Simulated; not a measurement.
## Ca3ScCoO6: which input changes reach the field gradients?

Cell: a computed structure from the Materials Project (it need not be an observed phase), taken as it stands.

Space group R-3c:H (No. 167); a = 9.2384, c = 10.5915 Å, γ = 120.00°.

| site | Wyckoff | site symmetry | x | y | z |
| --- | --- | --- | --- | --- | --- |
| Ca | 18e | .2 | 0.3333 | 0.0350 | 0.4167 |
| Sc | 6a | 32 | 0.0000 | 0.0000 | 0.2500 |
| Co | 6b | -3. | 0.0000 | 0.0000 | 0.5000 |
| O | 36f | 1 | 0.5121 | 0.3571 | 0.4455 |

One atom of each set is listed; the run and its k-mesh use a cell of 22 atoms with edges of 6.40, 6.40, 6.40 Å.

Reference run. Computed with an electronic-structure code: DFT, PBE, plane waves and PAW, scalar-relativistic, collinear spin, 420 eV cutoff, Γ-centred 3×3×3 k-points, Fermi–Dirac smearing 0.02 eV. Start moments as typed (μB): 4 on each Co, none on the rest. The program fits them to the shells of the files, so those used differ somewhat.

It gives V_zz (10²¹ V/m²) O 6.71 (η 0.18), Sc -6.28 (η 0.00), Ca 1.67 (η 0.62), among others. Each of these runs changes the input as listed (caps on SCF iterations aside):

A. hamiltonian.xc: pbe → revpbe
B. scf.n_extra_bands: not typed → 0; scf.occupations: {method: fermi_dirac, width: 0.02} → {method: fermi_dirac, width: 0.3}

(1) How does each run end, and how far do the gradients move?

Results:

(1) 

```tsv
run	O V_zz (η)	Sc V_zz (η)	Ca V_zz (η)	largest change of a gradient tensor, all atoms	note
A	6.71 (0.19)	-6.31 (0.00)	1.70 (0.62)	0.05	converged
B	–	–	–	–	refused: inconsistent input (scf.n_extra_bands): n_bands = 94 cannot host the net starting moment |Σ_I m_I| = 8.0000 μB: with N_el = 188 the majority spin channel must hold (N_el …
```

Run A moves a gradient tensor by up to 0.05, on O (V_zz from 6.71 to 6.71); against its own size the tensor moves most on Ca among sites above 0.3 (by 0.04, V_zz from 1.67 to 1.70). 

On the reference run: With these PAW files V_zz is typically within 2 to 3 % of all-electron values, but misses above 10 % occur on Co. The start moments die out, and the run ends without spin.
